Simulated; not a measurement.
# Cu vacancy in YbCu4Pd

Computed with a plane-wave PAW code (scalar-relativistic, PAW set soft_2): PBE, no spin polarisation, 420 eV cutoff, k-mesh 3×3×3.

The relaxed host crystal (no gap at this level of theory):

```
CELL_PARAMETERS angstrom
0.00000 3.54117 3.54117
3.54117 0.00000 3.54117
3.54117 3.54117 0.00000
ATOMIC_POSITIONS crystal
Cu 0.62425 0.12724 0.62425
Cu 0.62425 0.62425 0.12724
Cu 0.62425 0.62425 0.62425
Cu 0.12724 0.62425 0.62425
Pd 0.25000 0.25000 0.25000
Yb 0.00000 0.00000 0.00000
```

Supercell of 24 atoms, rows of the matrix [[-1,-1,1],[1,-1,1],[-1,1,1]] times the cell vectors; Cu vacancy at (0.624, 0.127, 0.624) in fractions of the cell above. Atoms are relaxed at the host's cell, from a start shaken by 0.03 Å near the defect.

How does the lattice relax around the defect?

Distances from the empty Cu site (Å), by shell of the perfect crystal:

```
shell      perfect crystal    relaxed, charge 0
 6 Cu  2.50 (2.49 to 2.52)  2.51 (2.50 to 2.52)
 3 Pd                 2.93                 3.00
 3 Yb                 2.94                 2.85
```

```tsv
charge	gap of the cell on the mesh (eV)
0	0.00
```

Formation energy of the neutral defect: 1.00 eV, taking atoms from and to the elements' standard states (no corrections for gases), so it belongs to those chemical potentials alone.

Relaxed cell at charge 0:

```
YbCu4Pd V_Cu charge 0
1.0
     0.0000    0.0000   -7.0823
     0.0000    7.0823    0.0000
     7.0823    0.0000    0.0000
Cu Pd Yb
15 4 4
Direct
  0.1229 0.1262 0.3745
  0.6257 0.6234 0.3744
  0.6255 0.1263 0.8774
  0.8756 0.3762 0.8798
  0.8773 0.8744 0.3760
  0.3738 0.3780 0.3760
  0.3766 0.8772 0.8722
  0.8758 0.6209 0.1244
  0.8772 0.1247 0.6262
  0.3763 0.6287 0.6235
  0.3740 0.1248 0.1230
  0.1206 0.3763 0.1243
  0.1279 0.8769 0.6239
  0.6243 0.3779 0.6261
  0.6243 0.8747 0.1230
  0.2526 0.2424 0.7479
  0.2527 0.7534 0.2583
  0.7516 0.2522 0.2485
  0.7416 0.7532 0.7478
  0.5022 0.0029 0.4980
  0.4882 0.5039 0.9969
  0.0031 0.9888 0.9969
  0.0031 0.5037 0.5119
```

Caveats: 4f shell without a U, which puts 4f levels too near the Fermi level; small supercell, so energies and levels can be off by tenths of an eV; one random start near the defect, so other minima are possible.

Wall-clock times, where recorded: PBE single point (24 atoms), 15 s; PBE cell relaxation (6 atoms), 22 s; PBE relaxation (23 atoms), 4.7 min. They ran on 8 threads of Arm Neoverse V1. Launch command: `dft run input.yaml --threads 8 --pin off --max-ram 14336MiB --backend cpu --events-out ev --progress --plain --runs-dir out`. Each time covers all that its run computed. The machines were shared with other jobs. The program was a development build.
